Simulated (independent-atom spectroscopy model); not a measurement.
## Angle-resolved photoemission from 3.5 nm Ta on Si

Model calculation of the angle-resolved photoelectron peak ratio of a uniform film on a substrate, with effective attenuation lengths from TPP-2M inelastic mean free paths (nominal band gaps) corrected for elastic scattering by the single-scattering albedo, Dirac-Hartree-Slater cross sections, magic-angle geometry in the dipole approximation. Angles are from the surface normal. Film Ta (15.05 g/cm³) on Si (2.33 g/cm³), photon energy 1486.7 eV, peaks Ta 4d5/2 (film) and Si 2s (substrate).

Attenuation lengths: 1.57 nm for the film peak in the film, 1.64 nm for the substrate peak in the film and 2.75 nm in the substrate.

The ratio is R = R∞·[1 − exp(−d/(L_f cos θ))]/exp(−d/(L_s cos θ)), with L_f and L_s the first two lengths and R∞ = 5.517 the ratio of the bulk signals, which holds the third.

| emission angle (°) | film/substrate ratio |
| --- | --- |
| 0 | 41.5 |
| 10 | 43.1 |
| 20 | 48.4 |
| 30 | 59.8 |
| 40 | 84.4 |
| 45 | 108 |
| 50 | 147 |
| 55 | 222 |
